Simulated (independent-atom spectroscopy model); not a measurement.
X-ray reflectivity of B₄C / La₂O₃ / Ag / Ni / GaAs

Model calculation of the specular X-ray reflectivity by Parratt recursion with Névot-Croce roughness and Henke factors; no beam divergence or background; θ is the grazing angle of incidence, not 2θ. Photon energy 17479.3 eV; layers from the top.

```
layer  density (g/cm³)  thickness (nm)  roughness of its top (nm)
  B₄C             2.23            17.7                       0.76
La₂O₃             5.63            4.74                       0.88
   Ag             9.89            3.41                        0.4
   Ni             8.82            18.7                        0.2
 GaAs             5.32       substrate                       0.31
```

```
θ (°)  log₁₀ R
 0.06     0.00
 0.07     0.00
 0.08     0.00
 0.09     0.00
  0.1     0.00
 0.11    -0.01
 0.12    -0.03
 0.13    -0.06
 0.14    -0.05
 0.15    -0.05
 0.16    -0.06
 0.17    -0.09
 0.18    -0.14
 0.19    -0.24
  0.2    -0.46
 0.21    -1.27
 0.22    -1.42
 0.23    -1.19
 0.24    -1.51
 0.25    -1.97
 0.26    -2.12
 0.27    -2.87
 0.28    -2.77
 0.29    -2.00
  0.3    -1.88
 0.31    -2.07
 0.32    -2.42
 0.33    -2.72
 0.34    -3.24
 0.35    -3.71
 0.36    -2.58
 0.37    -2.23
 0.38    -2.19
 0.39    -2.39
  0.4    -2.86
 0.41    -3.76
 0.42    -4.87
 0.43    -3.48
 0.44    -2.92
 0.45    -2.65
```

The reflectivity stays below one half from 0.2° on. Away from its ends the grid shows 4 minima deeper than 0.02 in log₁₀ R, and log₁₀ R is -2.6 at 0.45°.
